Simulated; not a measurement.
Input:

MgCN2:
```
CELL_PARAMETERS angstrom
      1.63061     0.94143     4.71539
     -1.63061     0.94143     4.71539
      0.00000    -1.88287     4.71539
ATOMIC_POSITIONS crystal
  Mg 0.00000 0.00000 0.00000
  C  0.50000 0.50000 0.50000
  N  0.41310 0.41310 0.41310
  N  0.58690 0.58690 0.58690
```

This is the PBEsol-relaxed structure.

Q: All from PBEsol in a plane-wave PAW code, unless another level is named. Predict the HSE06 gap on the PBEsol cell.

A: 5.02 eV.

Q: Next, the band gap?

A: 3.67 eV (indirect).

Q: And the smallest direct gap on the standard path?

A: 4.49 eV.

Q: And the valence-band maximum?

A: at T.

Q: Next, the weight of the valence-edge state by species (Voronoi cells)?

A: N 90 %, C 6 %, Mg 4 %.

Q: Next, the conduction-band minimum?

A: at L (3 equivalent valleys).

Space group R-3m. The first step of the workflow began from a Materials Project structure, measured or hypothetical; the Crystallography Open Database copy checked does not list it. Its standing as an ambient phase is unchecked. Symmetry was held in the PBEsol relaxation; of distortions, only those at the zone centre were tested.

Potentials: the later of the program's two PAW sets.
